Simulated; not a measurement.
A run. Input:

Input:
```yaml
crystal:
  lattice:
    - [6.5814743264, 0.0, 0.0]
    - [0.0, 5.3860689825, 0.0]
    - [0.0, 0.0, 3.4769126545]
  atoms:
    - { symbol: Hg, position: [0.6144767185, 0.75, 0.7497588313] }
    - { symbol: Hg, position: [0.3855232815, 0.25, 0.2502411687] }
    - { symbol: Hg, position: [0.8855232815, 0.25, 0.2497588313] }
    - { symbol: Hg, position: [0.1144767185, 0.75, 0.7502411687] }
    - { symbol: O, position: [0.8637978015, 0.75, 0.0851833011] }
    - { symbol: O, position: [0.1362021985, 0.25, 0.9148166989] }
    - { symbol: O, position: [0.6362021985, 0.25, 0.5851833011] }
    - { symbol: O, position: [0.3637978015, 0.75, 0.4148166989] }
kpoints:
  mp_grid: { grid: [4, 5, 8] }
basis: { xc_grid: 2 }
hamiltonian:
  xc: lda
  pseudopotentials: { kind: paw }
scf:
  occupations: { method: fixed }
checkpoint: { read: static.run }
output: { bader: true, populations: true }
```

Output (shortened):

```
Pseudopotential: Hg, paw, valence charge 20
Pseudopotential: O, paw, valence charge 6
Functional definition: SPW92
Crystal: 8 atoms, lattice volume = 123.251 Å³
Basis set: ecut = 420 eV, 2413 PW (Γ), exchange–correlation on 90×80×48 points (8 copies of the dense FFT grid, shifted against one another)
Bands: 63, of which v1, the nominal top of the filled ones, is band 52 counted from 1 (51 counted from 0)
Symmetry: 8 space group operations
Space group: Pnma (ITA 62), of the structure as read, at distance tolerance 5.0e-5 Å
k-points: 45 of 160
Stability of the state it starts from, as read at its close in the unpolarized treatment …
iter 1 solved again at ethr=1.23e-7 eV; its pass at ethr=3.10e-3 eV (dr2=1.28e-4 eV) is discarded
SCF iter   1: F=—  HF=-56303.255233 eV  |F-HF|=—  |Δ(HF+E_count)|=         —  Δρ=9.46e-7  dr2=9.25e-10  ethr=1.23e-7  ⟨swp⟩=3.0  Hψ=15279  notcnv=0  defer=405
preconditioner: auto → Resta (q_TF=auto, 2.652 Å⁻¹)
SCF iter   2: F=—  HF=-56303.255233 eV  |F-HF|=—  |Δ(HF+E_count)|=   3.93e-7  Δρ=9.54e-7  dr2=8.71e-10  ethr=1.00e-12  ⟨swp⟩=10.0  Hψ=13316  notcnv=0
SCF iter   3: F=-56303.255233 eV  HF=-56303.255233 eV  |F-HF|=1.53e-10  |Δ(HF+E_count)|=  1.67e-10  Δρ=4.33e-7  dr2=1.81e-10  ethr=1.00e-12  ⟨swp⟩=1.0  Hψ=5903  notcnv=0
SCF 1 converged in 3 iterations: F = -56303.255233 eV  dr2 = 1.81e-10
SCF converged after 3 iterations
Free energy (F): -56303.255233 eV
Harris-Foulkes:  -56303.255233 eV  (|F-HF|=1.53e-10)
Internal energy: -56303.255233 eV  (E = F + TS)
E sigma→0 (E₀):  -56303.255233 eV
Fermi energy:    11.374267 eV
--- Per-component energies (eV) ---
  E_band       = -1642.121976
  E_kinetic    = 3104.369861
  E_local      = -11559.444882  (includes V_loc(G=0)·N_el)
  E_nonlocal   = 526.092946
  E_hartree    = 4816.604043
  E_xc         = -1161.630457
  E_vxc        = -1415.454280  (∫ρ·V_xc dr)
  E_paw        = -39205.642986  (= ΣΔE_a)
  E_vpaw       = -1930.906454  (= ΣTr[D̂ρ^β])
  E_aug_tail   = 0.013240  (compensation charges beyond the density's cutoff)
  E_ewald      = -12826.309056
  E_core_change = 2.692057  (= ΣΔE_core)
  E_smearing   =  0.000000  (= −TS)
  E_closure    = 0.000000  (closes the sum)
  Σ components = -56303.255233   (vs F -56303.255233, Δ=0.00e0)
  [band-id]    e_kinetic+e_local+e_nonlocal+2·e_hartree+e_vxc+e_vpaw+e_augmentation_tail = -1642.121482   (vs E_band -1642.121976, Δ=4.95e-4)
--- Band table (eV; the first three rows and the last of 45) ---
  k-point 0: bands = ["-102.3539", "-102.3537", "-102.3535", "-102.3535", "-50.8394", "-50.8384", "-50.8259", "-50.8240", "-50.6300", "-50.6281", "-50.6247", "-50.6235", "-50.5558", "-50.5520", "-50.5496", "-50.5479", "-6.6360", "-6.2709", "-5.5475", …
  k-point 1: bands = ["-102.3539", "-102.3537", "-102.3535", "-102.3535", "-50.8396", "-50.8387", "-50.8260", "-50.8244", "-50.6306", "-50.6289", "-50.6252", "-50.6241", "-50.5555", "-50.5518", "-50.5497", "-50.5482", "-6.5922", "-6.2554", "-5.5481", …
  k-point 2: bands = ["-102.3538", "-102.3537", "-102.3535", "-102.3535", "-50.8401", "-50.8394", "-50.8264", "-50.8252", "-50.6320", "-50.6307", "-50.6265", "-50.6256", "-50.5545", "-50.5514", "-50.5498", "-50.5489", "-6.4816", "-6.2268", "-5.5490", …
  k-point 44: bands = ["-102.3536", "-102.3536", "-102.3536", "-102.3536", "-50.8339", "-50.8339", "-50.8332", "-50.8332", "-50.6311", "-50.6311", "-50.6305", "-50.6305", "-50.5509", "-50.5509", "-50.5509", "-50.5509", "-5.9262", "-5.9262", "-5.8783", …
--- Löwdin populations: 8 sites ---
  site symbol       q [e]
     0     Hg     18.8320
     1     Hg     18.8320
     2     Hg     18.8320
     3     Hg     18.8320
     4      O      6.9981
     5      O      6.9981
     6      O      6.9981
     7      O      6.9981
  spilling = 0.006534 (of n_electrons = 104.000000)
--- Bader charges: 8 sites ---
  site symbol  charge [e]  shift [e]
     0     Hg      0.9001     0.0017
     1     Hg      0.9001     0.0017
     2     Hg      0.9002     0.0017
     3     Hg      0.9002     0.0017
     4      O     -0.9001     0.0017
     5      O     -0.9001     0.0017
     6      O     -0.9002     0.0017
     7      O     -0.9002     0.0017
  shift: an alarm, by how much a part of what the PAW files miss would move the charge. Where it is large, compare
  with a run on PAW files of another source; a small one proves nothing
  estimated error of the sums over rays = 2.7e-4 e
```

Cost: roughly 110 core-seconds on shared cores.

The first step of the workflow began from a Materials Project structure, measured or hypothetical; the Crystallography Open Database files this formula in space group No. 62, but the cells were not matched. Whether it is the stable phase at ambient conditions was not checked. The LDA relaxation kept the symmetry of its start; its stability against distortions is not shown here. A crystal of weakly bound chains computed without a dispersion correction: the cell and the soft elastic constants depend strongly on that. Scalar-relativistic: spin–orbit coupling is off unless named, which matters more the heavier the elements.

Potentials: the later of the program's two PAW sets.

The program is a plane-wave DFT code.
